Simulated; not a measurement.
**Solid C4H6O2S4: from lattice energy to sublimation**

These are results of DFT PBE+D3(BJ), scalar-relativistic, plane waves, PAW, not measurements.

Cutoff 420 eV; k points 4×4×2 on the computed 32-atom cell (Γ-centred); Gaussian smearing, width 0.02 eV; no spin polarisation.

Relaxed primitive cell: a = 5.30 Å, b = 8.71 Å, c = 9.93 Å, α = 109.77°, β = 91.59°, γ = 101.96°.

The relaxed cell holds 2 C4H6O2S4 at 209.9 Å³ each. Per molecule the crystal lies 1.1036 eV below the molecule frozen in its crystal shape, and that shape lies 0.0171 eV above the relaxed free molecule.

Question: Put the lattice energy together, estimate the enthalpy of sublimation and the cohesive energy density, and say what binds the crystal.

Answer: E_latt = −1.1036 + 0.0171 = -1.0865 eV = -104.8 kJ/mol: the molecule pays 1.6 % of its binding as strain. For rigid molecules with classical lattice modes the gas has 3 RT of translation and rotation plus RT of pV, the crystal 6 RT in its lattice modes, so ΔH_sub ≈ −E_latt − 2RT = 104.8 − 5.0 = 99.8 kJ/mol at 298 K (a solid that melts lower is measured colder, with a smaller RT term). The cohesive energy density is −E_latt per molar volume, 104.8 kJ/mol / 126.4 cm³/mol = 829 MPa, and its root, 29 MPa^½, is the solid's counterpart of a solubility parameter (the liquid's is smaller). The D3 term adds -1.065 eV between molecules, 97 % of the binding at this geometry: the functional alone binds little or not at all here. The share depends on the functional that the correction is paired with. The Kohn–Sham gap is 4.04 eV in the free molecule, 4.05 eV in the molecule frozen in its crystal shape and 3.36 eV on the crystal's mesh. From the frozen molecule to the crystal it shows a narrowing, by band width and the neighbours' field; the polarisation that lowers true ionisation gaps in solids isn't in these levels.

Quantum lattice modes, thermal expansion and changes of the internal vibrations are left out, each worth up to a few kJ/mol.

Cost: 3 runs of about 17 core-minutes in all, on Arm Neoverse V1 (shared hosts).